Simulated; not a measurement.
MgF$_{2}$ (rutile, P4_2/mnm) at seven volumes, PBE in a plane-wave PAW code, shape and atoms relaxed at each. One row is withheld.

| V (Å³/atom) | P (GPa) | gap on the k-mesh (eV) |
|---|---|---|
| 10.361 | 10.63 | 7.47 |
| 10.703 | 6.49 | 7.24 |
| 11.044 | 2.99 | 7.03 |
| 11.386 | 0.02 | 6.83 |
| 11.727 | -2.49 | 6.64 |
| 12.069 | -4.59 | 6.47 |
| 12.411 | ? | ? |

Problem. Fit the shown pressures and predict the withheld one.

Solution. Third-order Birch–Murnaghan: P = (3/2)B₀(x^(7/2) − x^(5/2))[1 + (3/4)(B′ − 4)(x − 1)] with x = (V₀/V)^(2/3). Least squares on the six rows gives V₀ = 11.389 Å³/atom, B₀ = 90.51 GPa, B′ = 4.57. At V = 12.411, x = 0.9443 and P = -6.39 GPa. The run itself gave -6.33 GPa.

Problem. Do the same for the gap.

Solution. A parabola in y = ln(V/V₀) gives E_g = 6.83 + (-6.4)y + (4)y² eV; at y = 0.0859 that is 6.31 eV. The run gave 6.31 eV.

Symmetry was held in the PBE relaxation.

Potentials: the earlier of the program's two PAW sets.
